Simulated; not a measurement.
An input:

Input:
```yaml
crystal:
  lattice:
    - [-2.0491545757, 2.0491545757, 4.8508572691]
    - [2.0491545757, -2.0491545757, 4.8508572691]
    - [2.0491545757, 2.0491545757, -4.8508572691]
  atoms:
    - { symbol: La, position: [0.0, 0.0, 0.0] }
    - { symbol: Si, position: [0.6353459675, 0.6353459675, 0.0] }
    - { symbol: Si, position: [0.3646540325, 0.3646540325, 0.0] }
    - { symbol: Ni, position: [0.25, 0.75, 0.5] }
    - { symbol: Ni, position: [0.75, 0.25, 0.5] }
kpoints:
  mp_grid: { grid: [14, 14, 14] }
hamiltonian:
  xc: r2scan
  pseudopotentials: { paw: { folder: ./paw }, kind: paw }
scf:
  occupations: { method: gaussian, width: 0.05 }
relax:
  f_tol: 0.01
  max_steps: 60
  cell: { stress_tol: 0.015 }
output: { eigenvalues: true }
```

How many symmetry operations and irreducible k-points will the run report?

16 operations, 244 of 2744 k-points.

With a cutoff of 500 eV, how many plane waves at Γ?

2097.

It took about 6 core-minutes (a rough figure) on shared server cores.

Space group I4/mmm. The first step of the workflow began from a Materials Project structure, measured or hypothetical; the Crystallography Open Database files this formula in space group No. 139, but the cells were not matched. Whether it is the stable phase at ambient conditions was not checked. The cell was relaxed with r²SCAN under the symmetry of its start; whether a distortion lowers the energy is not shown. The run is not spin-polarised. Scalar-relativistic: spin–orbit coupling is off unless named, which matters more the heavier the elements.

Potentials: the earlier of the program's two PAW sets. The files were generated under PBE; for other functionals the program regenerates the frozen cores, and for LDA and PBEsol the local potential too.

The program is a plane-wave DFT code.
